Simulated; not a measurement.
As2Pt:
```cif
data_As8Pt4
_chemical_formula_sum 'Pt4 As8'
_space_group_name_H-M_alt 'P 1'
_space_group_IT_number 1
_cell_length_a 6.00938
_cell_length_b 6.00938
_cell_length_c 6.00938
_cell_angle_alpha 90.000
_cell_angle_beta 90.000
_cell_angle_gamma 90.000
loop_
_space_group_symop_operation_xyz
  'x, y, z'
loop_
_atom_site_label
_atom_site_type_symbol
_atom_site_fract_x
_atom_site_fract_y
_atom_site_fract_z
_atom_site_occupancy
Pt1 Pt 0.00000 0.00000 0.00000 1
Pt2 Pt 0.50000 0.00000 0.50000 1
Pt3 Pt 0.50000 0.50000 0.00000 1
Pt4 Pt 0.00000 0.50000 0.50000 1
As1 As 0.38395 0.38395 0.38395 1
As2 As 0.11605 0.61605 0.88395 1
As3 As 0.88395 0.11605 0.61605 1
As4 As 0.61605 0.88395 0.11605 1
As5 As 0.61605 0.61605 0.61605 1
As6 As 0.88395 0.38395 0.11605 1
As7 As 0.11605 0.88395 0.38395 1
As8 As 0.38395 0.11605 0.88395 1
```

Relaxed with r²SCAN. Independent-particle spectrum: no excitons, no local fields, no scissors shift; 0.1 eV broadening; ε₁ of the summed bands alone.

Task: Tabulate the dielectric function from r²SCAN (plane waves, PAW).

Result: 

| E (eV) | ε₁ xx | ε₂ xx |
|---|---|---|
| 0.0 | 23.21 | 0.00 |
| 0.5 | 24.29 | 0.00 |
| 1.0 | 29.87 | 0.06 |
| 1.5 | 29.14 | 14.83 |
| 2.0 | 22.29 | 24.42 |
| 2.5 | 16.74 | 26.45 |
| 3.0 | 8.13 | 27.14 |
| 3.5 | -0.04 | 25.01 |
| 4.0 | -7.51 | 16.69 |
| 4.5 | -2.25 | 10.97 |
| 5.0 | -1.85 | 12.39 |
| 5.5 | -3.95 | 8.64 |
| 6.0 | -0.58 | 8.60 |
| 6.5 | -2.74 | 7.86 |
| 7.0 | -2.01 | 7.13 |
| 7.5 | -3.12 | 6.20 |
| 8.0 | -2.21 | 5.32 |
| 8.5 | -3.07 | 4.93 |
| 9.0 | -2.67 | 3.71 |
| 9.5 | -2.28 | 3.66 |
| 10.0 | -2.00 | 3.28 |
| 10.5 | -1.91 | 2.72 |
| 11.0 | -1.48 | 2.23 |
| 11.5 | -1.20 | 2.31 |
| 12.0 | -1.02 | 2.40 |

Task: From ε at 1.7 eV (xx: 31.78 + 16.45i), find n, k, the normal reflectivity and the absorption coefficient.

Result: n = 5.81, k = 1.415, R = 52 %, α = 2kE/ħc = 240000 cm⁻¹.

With all bands, ε∞ without local fields is 23.4.

Space group Pa-3. The r²SCAN relaxation kept the symmetry of its start. The run is not spin-polarised. Spin–orbit coupling is left out wherever it is not named.

Potentials: the later of the program's two PAW sets.
